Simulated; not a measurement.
# Data sheet: ZnSnN$_{2}$ (DFT)

ZnSnN₂:
```xyz
4
Lattice="1.5877 0.9167 5.1552 -1.5877 0.9167 5.1552 0.0000 -1.8333 5.1552" Properties=species:S:1:pos:R:3 pbc="T T T"
Sn     0.0000     0.0000     0.0000
Zn     0.0000     0.0000     7.7328
N      0.0000     0.0000     3.9104
N      0.0000     0.0000    11.5552
```

Space group R-3m (No. 166); conventional cell a = 3.175 Å, b = 3.175 Å, c = 15.466 Å, α = 90.00°, β = 90.00°, γ = 120.00°.

Method: plane-wave PAW PBE+D3(BJ). Structure relaxed to zero pressure with the same functional. Other levels are named where they apply.

Cell and energy:

* **Volume per atom**: 11.25 Å³
* **Density**: 7.82 g/cm³
* **Formation energy from the elements (no fitted shifts)**: 0.24 eV/atom

Electronic structure:

* **Band gap**: 0.66 eV (indirect)
* **Valence-band maximum**: off the standard path, at k = (-0.021, 0.188, -0.208) in fractions of the reciprocal vectors
* **Conduction-band minimum**: at Γ
* **Smallest direct gap on the standard path**: 0.77 eV
* **Electron effective mass**: 0.12 mₑ (isotropic)
* **Electron effective mass with spin–orbit coupling**: 0.12 mₑ (isotropic)
* **Hole effective mass**: 0.28, 0.86, 17 mₑ (principal values)
* **Hole effective mass with spin–orbit coupling**: 0.28, 0.86, 18 mₑ (principal values)
* **Gap with spin–orbit coupling**: 0.66 eV

Mechanics:

- Bulk modulus (Birch–Murnaghan fit): 175 GPa
- Pressure derivative B′: 4.8

A made-up cell: these elements were put on the sites of a structure type; neither database checked (COD, Materials Project) lists it. Whether it is the stable phase at ambient conditions was not checked. Symmetry was held in the PBE+D3(BJ) relaxation; whether a distortion lowers the energy is not shown. The references are the lowest solids computed at this level, not always the standard phases (solids in place of the gases). Spin–orbit coupling is left out wherever it is not named.

Potentials: the earlier of the program's two PAW sets.
